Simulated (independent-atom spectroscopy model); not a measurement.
**Electron backscattering and penetration of DyBPd₃**

Material: DyBPd₃, density 11.593 g/cm³ (from a cell in the Crystallography Open Database). Monte Carlo simulation with 6000 electron tracks, free-atom Dirac elastic cross sections and the Joy-Luo stopping power; no straggling, secondaries or channelling.

Input settings:

```yaml
task: "sem"
elements: ["Dy", "B", "Pd"]
counts: [1, 1, 3]
density: 11.593   # g/cm^3
beam_energy: [5, 10, 20]   # keV
tilt: 45   # deg
```

Beam tilt 45° from the normal.

```
beam (keV)  backscatter coefficient  mean exit energy / beam energy  depth holding 99 % of tracks (nm)  median deposition depth (nm)  radius holding 90 % of exits (nm)
         5                     0.48                            0.75                                 89                            24                                 50
        10                     0.48                            0.77                                260                            71                                150
        20                     0.50                            0.78                                790                           210                                440
```

Run: 1.1 s of CPU time on 1 thread of Intel(R) Xeon(R) Processor @ 2.60GHz (shared host), peak memory 0.87 GiB.
